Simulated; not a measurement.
Si2Ru: course of a relaxation

Level of theory: DFT PBEsol, scalar-relativistic, plane waves, PAW. Settings: 420 eV cutoff, 18×18×18 k-mesh, Gaussian smearing of 0.10 eV, no spin polarisation.

What was changed in Al2Ru: Al → Si on all its sites, cell and atoms relaxed.

Command:

```bash
dft run input.yaml --threads 1 --pin off --max-ram 2560MiB --backend cpu --events-out ev --progress --plain --runs-dir out
```

Input:

```yaml
crystal:
  lattice:
    - [-1.6075818008, 1.6075818008, 3.7547303876]
    - [1.6075818008, -1.6075818008, 3.7547303876]
    - [1.6075818008, 1.6075818008, -3.7547303876]
  atoms:
    - { symbol: Si, position: [0.6639450255, 0.6639450255, 0.0] }
    - { symbol: Si, position: [0.3360549745, 0.3360549745, 0.0] }
    - { symbol: Ru, position: [0.0, 0.0, 0.0] }
basis:
  ecutwfc: 420
kpoints:
  mp_grid: { grid: [18, 18, 18] }
hamiltonian:
  xc: pbesol
scf:
  occupations: { method: gaussian, width: 0.1 }
output:
  forces: true
  stress: true
  eigenvalues: true
relax:
  adjacent_minimum: "off"
  f_tol: 0.01
  max_steps: 60
  cell: { stress_tol: 0.1 }
```

F is the free energy. Steps run on the plane waves of an earlier cell, but the last one, and at times one on the way, on a freshly chosen basis, so a repeated geometry can differ a little in energy.

Steps:

```tsv
step	F − F(1) (eV)	largest force component (eV/Å)	V (Å³/atom)	P (GPa)
1	0.0000	0.065	12.938	0.21
2	-0.0003	0.031	12.944	0.04
3	-0.0004	0.001	12.940	0.05
4	-0.0004	0.001	12.940	0.05
```

Relaxed structure:

```cif
data_structure
_symmetry_space_group_name_H-M 'P 1'
_symmetry_Int_Tables_number 1
_cell_length_a 4.3949
_cell_length_b 4.3949
_cell_length_c 4.3949
_cell_angle_alpha 137.131
_cell_angle_beta 137.131
_cell_angle_gamma 62.237
_cell_volume 38.82
loop_
_atom_site_label
_atom_site_type_symbol
_atom_site_fract_x
_atom_site_fract_y
_atom_site_fract_z
_atom_site_occupancy
Si1 Si 0.66444 0.66444 0.00000 1
Si2 Si 0.33556 0.33556 0.00000 1
Ru1 Ru 0.00000 0.00000 0.00000 1
```

The structure is tetragonal, space group I4/mmm (No. 139). Conventional cell: a = 3.212 Å, b = 3.212 Å, c = 7.525 Å, α = 90.00°, β = 90.00°, γ = 90.00°. Si (site symmetry 4mm) is surrounded by 5 Si at 2.47 to 2.61 Å and 5 Ru at 2.53 to 2.59 Å. Ru (site symmetry 4/mmm) has 10 Si at 2.53 to 2.59 Å as nearest neighbours.

The run converged. Time: 71 s on 1 thread of Intel(R) Xeon(R) Platinum 8375C CPU @ 2.90GHz (Ice Lake), with other jobs on the host, peak memory 0.62 GiB.